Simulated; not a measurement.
Sr(GaH)₂ (space group P-3m1)

```xyz
5
Lattice="4.3517 0.0000 0.0000 -2.1759 3.7687 0.0000 0.0000 0.0000 4.5747" Properties=species:S:1:pos:R:3 pbc="T T T"
Sr     0.0000     0.0000     0.0000
Ga     0.0000     2.5125     2.1297
Ga     2.1759     1.2562     2.4450
H      0.0000     2.5125     0.4361
H      2.1759     1.2562     4.1386
```

Scan: atom 1 (Sr, nearest neighbour H at 2.550 Å; its periodic images, 4.4 Å or more away, move with it) is displaced along Cartesian [111], direction (0.577, 0.577, 0.577) in Cartesian axes, by s. The other atoms stay.

The numbers are results of PBEsol (plane waves to 420 eV, PAW, scalar-relativistic), not measurements. k mesh 7×7×6 (Γ-centred), Fermi-Dirac smearing 0.05 eV. E stands for the smeared free energy. With partly filled bands, energies and forces of such displacements shift with the k mesh and the smearing. Sr(GaH)2 was relaxed with its symmetry unable to fall. ΔE is measured from the undisplaced structure. The last digit holds for this mesh only.

```
s (Å)   ΔE (meV/cell)
------  -------------
-0.770         1280.8
-0.616          752.8
-0.462          393.4
-0.308          165.3
-0.154           40.0
0.000             0.0
0.154            40.0
0.308           165.3
0.462           393.4
0.616           752.8
0.770          1280.8
```

Q: What force constant k = d²E/ds² at s = 0 does the table give?

A: 3.3 eV/Å². It is the second difference of the nearest points, corrected with the next pair.

Q: With k = 3.33 eV/Å² from the forces, is the well harmonic out to s = 0.770 Å?

A: ½ks² = 988 meV/cell against the computed 1281 meV/cell, so the well is stiffer than harmonic there.

(For displaced atoms, the force is minus the slope of the energy, and its curvature is a force constant, which sets phonon frequencies.)
